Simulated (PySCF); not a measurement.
A molecule has these computed properties:

```
Item                                                                                                  Value
-----------------------------------------------------------------------------------------------  ----------
orbital gap (r2SCAN/def2-TZVPD, PySCF; gas phase, geometry B3LYP-D3(BJ)/def2-SVP)                   8.54 eV
highest occupied level (PBE/def2-TZVPD, PySCF; gas phase, geometry B3LYP-D3(BJ)/def2-SVP)         -10.18 eV
dipole moment (PBE/def2-TZVPD, PySCF; gas phase, geometry B3LYP-D3(BJ)/def2-SVP)                     0.00 D
orbital gap (PBE/def2-TZVPD, PySCF; gas phase, geometry B3LYP-D3(BJ)/def2-SVP)                      7.86 eV
dipole moment (r2SCAN/def2-TZVPD, PySCF; gas phase, geometry B3LYP-D3(BJ)/def2-SVP)                  0.00 D
orbital gap (B3LYP/def2-TZVPD, PySCF; gas phase, geometry B3LYP-D3(BJ)/def2-SVP)                   10.21 eV
highest occupied level (B3LYP/def2-TZVPD, PySCF; gas phase, geometry B3LYP-D3(BJ)/def2-SVP)       -11.92 eV
mean static polarisability (B3LYP/def2-TZVPD, PySCF; gas phase, geometry B3LYP-D3(BJ)/def2-SVP)  36.2 bohr³
dipole moment (B3LYP/def2-TZVPD, PySCF; gas phase, geometry B3LYP-D3(BJ)/def2-SVP)                   0.00 D
```

Identify it.
(A) H3FZr (SMILES [F][ZrH3])
(B) F4Zr (SMILES [F][Zr]([F])([F])[F])
(C) HCl2OZr+ (SMILES [OH][Zr+]([Cl])[Cl])
(D) C2H8Zr (SMILES [CH3][ZrH2][CH3])

B, F4Zr (SMILES [F][Zr]([F])([F])[F]). The others differ: C2H8Zr (SMILES [CH3][ZrH2][CH3]) has dipole moment 1.27 D (PBE/def2-TZVPD, PySCF) and dipole moment 1.20 D (B3LYP/def2-TZVPD, PySCF); HCl2OZr+ (SMILES [OH][Zr+]([Cl])[Cl]) has orbital gap 3.52 eV (PBE/def2-TZVPD, PySCF) and orbital gap 5.10 eV (B3LYP/def2-TZVPD, PySCF; gas phase, geometry PBE0-D3(BJ)/def2-SVP); H3FZr (SMILES [F][ZrH3]) has dipole moment 0.49 D (PBE/def2-TZVPD, PySCF; gas phase, geometry PBE0-D3(BJ)/def2-TZVP) and dipole moment 0.52 D (r2SCAN/def2-TZVPD, PySCF; gas phase, geometry PBE0-D3(BJ)/def2-TZVP).
